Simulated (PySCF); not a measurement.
A molecule has these computed properties:

```
Property                                                                                                Value
-------------------------------------------------------------------------------------------------  ----------
highest occupied level (r2SCAN/def2-TZVPD, PySCF; gas phase, geometry B3LYP-D3(BJ)/def2-TZVP)        -9.01 eV
mean static polarisability (r2SCAN/def2-TZVPD, PySCF; gas phase, geometry B3LYP-D3(BJ)/def2-TZVP)  32.2 bohr³
orbital gap (PBE/def2-TZVPD, PySCF; gas phase, geometry B3LYP-D3(BJ)/def2-TZVP)                       5.43 eV
dipole moment (r2SCAN/def2-TZVPD, PySCF; gas phase, geometry B3LYP-D3(BJ)/def2-TZVP)                   0.00 D
orbital gap (r2SCAN/def2-TZVPD, PySCF; gas phase, geometry B3LYP-D3(BJ)/def2-TZVP)                    6.38 eV
highest occupied level (PBE/def2-TZVPD, PySCF; gas phase, geometry B3LYP-D3(BJ)/def2-TZVP)           -8.63 eV
dipole moment (PBE/def2-TZVPD, PySCF; gas phase, geometry B3LYP-D3(BJ)/def2-TZVP)                      0.00 D
mean static polarisability (PBE/def2-TZVPD, PySCF; gas phase, geometry B3LYP-D3(BJ)/def2-TZVP)     34.4 bohr³
highest occupied level (CAM-B3LYP/def2-TZVPD, PySCF; gas phase, geometry PBE0-D3(BJ)/def2-TZVP)     -12.15 eV
```

Task: Which substance is it?
(A) F3Y (SMILES [F][Y]([F])[F])
(B) OY (SMILES [O]=[Y], multiplicity 2)
(C) Cl2Y (SMILES [Cl][Y][Cl], multiplicity 2)
(D) F2In+ (SMILES [F][In+][F])

Result: A, F3Y (SMILES [F][Y]([F])[F]). The others differ: F2In+ (SMILES [F][In+][F]) has highest occupied level -16.10 eV (PBE/def2-TZVPD, PySCF; gas phase, geometry PBE0-D3(BJ)/def2-TZVP) and mean static polarisability 24.6 bohr³ (PBE/def2-TZVPD, PySCF; gas phase, geometry PBE0-D3(BJ)/def2-TZVP); Cl2Y (SMILES [Cl][Y][Cl], multiplicity 2) has dipole moment 3.43 D (r2SCAN/def2-TZVPD, PySCF; gas phase, geometry PBE0-D3(BJ)/def2-TZVP) and mean static polarisability 126 bohr³ (r2SCAN/def2-TZVPD, PySCF; gas phase, geometry PBE0-D3(BJ)/def2-TZVP); OY (SMILES [O]=[Y], multiplicity 2) has dipole moment 4.61 D (r2SCAN/def2-TZVPD, PySCF; gas phase, geometry PBE-D3(BJ)/def2-TZVPD) and mean static polarisability 127 bohr³ (r2SCAN/def2-TZVPD, PySCF; gas phase, geometry PBE-D3(BJ)/def2-TZVPD).
